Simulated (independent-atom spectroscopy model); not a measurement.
# Simulated characterisation of Sm₂Ga₂Co₁₅

Density 8.751 g/cm³ (from a DFT-relaxed cell); formula mass 1320 g/mol; mass fractions Sm 22.7 %, Ga 10.5 %, Co 66.8 %.

**Photon attenuation.** Calculated by the mixture rule from the Elam, Ravel and Sieber tables (narrow beam).

```
hν (keV)  μ/ρ (cm²/g)  half-value layer (mm)  photo (%)  coherent (%)  incoherent (%)
    3.79        420.8                0.00188       99.0           1.0             0.0
    6.43        104.0                0.00761       97.3           2.6             0.1
      10        183.3                0.00432       99.0           1.0             0.0
      15        69.99                 0.0113       98.3           1.6             0.1
   17.48        46.21                 0.0171       97.8           2.0             0.2
      30        10.43                 0.0759       94.6           4.3             1.1
      50        5.786                  0.137       94.3           3.5             2.2
    70.5        2.359                  0.336       89.8           4.9             5.3
     100       0.9773                  0.810       81.1           6.4            12.5
     300       0.1370                   5.78       25.9           6.0            68.1
```

**X-ray optical constants.** Computed refractive index n = 1 − δ + iβ (Henke tables, independent atoms, no near-edge structure). The attenuation length counts photoabsorption alone, and no critical angle is given where β exceeds 0.3 δ.

| hν (eV) | δ | β | attenuation length (μm) | critical angle (°) |
| --- | --- | --- | --- | --- |
| 676.8 | 1.890e-03 | 4.052e-04 | 0.360 | 3.52 |
| 1340 | 7.640e-04 | 3.497e-04 | 0.211 | – |
| 1486.7 | 6.563e-04 | 2.546e-04 | 0.261 | – |
| 2984.3 | 1.788e-04 | 2.266e-05 | 1.46 | 1.08 |
| 4290 | 8.523e-05 | 6.054e-06 | 3.80 | 0.748 |
| 4510.8 | 7.685e-05 | 5.040e-06 | 4.34 | 0.710 |
| 6403.8 | 3.656e-05 | 1.398e-06 | 11.0 | 0.490 |
| 12398.4 | 1.058e-05 | 8.176e-07 | 9.73 | 0.264 |
| 15400 | 6.904e-06 | 3.645e-07 | 17.6 | 0.213 |

The total electron density is 2.35 per Å³.

**Photoelectron survey.** Peak areas are calculated for a homogeneous solid (computed cross sections, dipole angular factors, TPP-2M paths, tabulated binding energies of the elements, no chemical shifts). The TPP-2M gap parameter is set to 0, which shortens the paths if the solid is an insulator. Listed are full shells bound by more than 14 eV, with kinetic energy above 150 eV and area above 1 % of the strongest (a doublet is listed only if both partners pass the cuts on binding and kinetic energy, and then whole if its stronger partner passes 1 %); Auger lines and the 2s levels of N, O and F are left out, and shallow levels are bands in real solids.

Conditions: photon energy 1486.7 eV, 45° between source and analyser.

| binding energy (eV) | assignment | relative intensity |
| --- | --- | --- |
| 18.7 | Ga 3d | 2.1 |
| 21.3 | Sm 5p | 1.3 |
| 58.9 | Co 3p3/2 | 17.2 |
| 59.9 | Co 3p1/2 | 8.9 |
| 100.0 | Ga 3p3/2 | 3.7 |
| 101.0 | Co 3s | 10.1 |
| 103.5 | Ga 3p1/2 | 1.9 |
| 129.0 | Sm 4d | 16.4 |
| 159.5 | Ga 3s | 1.8 |
| 247.4 | Sm 4p3/2 | 5.7 |
| 265.6 | Sm 4p1/2 | 2.6 |
| 347.2 | Sm 4s | 2.1 |
| 778.1 | Co 2p3/2 | 100.0 |
| 793.2 | Co 2p1/2 | 51.1 |
| 925.1 | Co 2s | 31.3 |
| 1083.4 | Sm 3d5/2 | 33.0 |
| 1110.9 | Sm 3d3/2 | 22.1 |
| 1116.4 | Ga 2p3/2 | 15.2 |
| 1143.2 | Ga 2p1/2 | 7.5 |
| 1299.0 | Ga 2s | 2.7 |
